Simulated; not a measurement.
The relaxed structure here is a generated cell of AlRu: the first start was made by placing the elements on the sites of a structure type, and the end was not matched to a known phase here, so it may be hypothetical.

A relaxed structure of AlRu. Space group I4₁/amd (No. 141). Computed with PBE (plane waves to 420 eV, PAW, scalar-relativistic).

Space group I4₁/amd, origin choice 1 (No. 141); a = 3.626 Å, b = 3.626 Å, c = 8.546 Å, α = 90.00°, β = 90.00°, γ = 90.00°

```csv
atom,site,symmetry,x,y,z
Ru,4a,-4m2,0.0000,0.0000,0.0000
Al,4b,-4m2,0.0000,0.0000,0.5000
```
(The calculation used a cell of 4 atoms; values per cell refer to that cell.)

```json
{
  "volume_per_atom": "14.04 Å³",
  "density": "7.57 g/cm³",
  "band_gap": "zero (metallic)",
  "Density of states at the Fermi level": "about 0.89 states/eV/atom (0.05 eV Fermi–Dirac broadening, 18×18×18 k-mesh)",
  "shortest_distances": "Al–Ru 2.56 Å; Ru–Ru 2.80 Å; Al–Al 2.80 Å",
  "k-mesh": "18×18×18"
}
```

No spin polarisation in the result.

The run could not lose the symmetry of its start, so the end can be a saddle point.

It was reached from a disturbed copy of a Immm (No. 71) cell, against which it lies -0.33 eV/atom.
